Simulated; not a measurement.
GeI4 and its competing phases

All numbers below come from DFT PBE, scalar-relativistic, plane waves, PAW. Settings: cutoff 420 eV, Γ-centred meshes spaced at most about 0.3 Å⁻¹, and about 0.25 Å⁻¹ or finer for metals (2π included), Gaussian smearing. No spin polarisation.

Formation energies are uncorrected and refer to the elements' standard structures at the same level.

These are static total energies at zero pressure. Weakly bound directions are ill-defined at this level, which has no dispersion term (P6/mmm, Pa-3), and this can change margins and order among such cells. These runs have no spin–orbit coupling, which can matter for I. The reference form of I is held partly by dispersion forces, which this level lacks.

The competitors are the elements and 2 reference phases of this chemical system (from databases or known types: GeI2, GeI4), relaxed at the same level; other known phases may be missing.

The candidate was reached from: random cell.

```cif
data_structure
_symmetry_space_group_name_H-M 'P6/mmm'
_symmetry_Int_Tables_number 191
_cell_length_a 5.7578
_cell_length_b 5.7578
_cell_length_c 8.5686
_cell_angle_alpha 90.000
_cell_angle_beta 90.000
_cell_angle_gamma 120.000
_cell_volume 246.01
loop_
_atom_site_label
_atom_site_type_symbol
_atom_site_symmetry_multiplicity
_atom_site_Wyckoff_symbol
_atom_site_fract_x
_atom_site_fract_y
_atom_site_fract_z
_atom_site_occupancy
Ge1 Ge 1 a 0.00000 0.00000 0.00000 1
I1 I 2 c 0.33333 0.66667 0.00000 1
I2 I 2 e 0.00000 0.00000 0.67981 1
```

**Question.** Is it stable, and against what?

**Answer.** Not the lowest form: another structure of the same formula lies lower. Its formation energy is 0.054 eV/atom. The lowest competing phase at this composition is this:

```json
{"phase": "GeI4", "space group": "Pa-3 (No. 205)", "source": "Materials Project", "share of atoms": "1.0000", "ΔE_f (eV/atom)": "-0.289"}
```

The candidate lies 0.34 eV/atom above this phase. The candidate matches no cell in the subsets of the Crystallography Open Database and the Materials Project at hand. A phase this far over the hull is unlikely to be made.
